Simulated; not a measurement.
HfSi2 (C49 type, space group Cmcm)

```xyz
6
Lattice="1.8251 -7.1748 0.0000 1.8251 7.1748 0.0000 0.0000 0.0000 3.6352" Properties=species:S:1:pos:R:3 pbc="T T T"
Si     1.8251    -6.3822     2.7264
Si     1.8251     6.3822     0.9088
Si     1.8251     3.5894     2.7264
Si     1.8251    -3.5894     0.9088
Hf     1.8251    -1.5030     2.7264
Hf     1.8251     1.5030     0.9088
```

In each cell atom 6 (Hf, nearest neighbour Si at 2.672 Å; its periodic images, 3.6 Å or more away, move with it) moves by s·(1.000, 0.000, 0.000) (along Cartesian x), the rest being held.

Calculation: PBEsol (plane waves to 420 eV, PAW, scalar-relativistic). k mesh 11×11×10 (Γ-centred), Fermi-Dirac smearing 0.05 eV. Energies are smeared free energies. With partly filled bands, energies and forces of such displacements shift with the k mesh and the smearing. HfSi2 is run without spin polarisation. HfSi2 was relaxed with its symmetry unable to fall. Relaxed HfSi2 has the space group of a phase filed in the COD or a table of measured cells, and wasn't matched to it further. Spin-orbit coupling is left out, though Hf is heavy. ΔE is measured from the undisplaced structure.

The scan covers s from -0.800 to 0.800 Å in 11 points.

Is the energy the same for equal positive and negative displacements?

Even: the same for both signs. With its periodic images moving along, the atom's site symmetry in this cell is mm2.

What is the force constant k = d²E/ds² of this move at s = 0?

13.7 eV/Å².

(For displaced atoms, the force is minus the slope of the energy, and its curvature is a force constant, which sets phonon frequencies.)
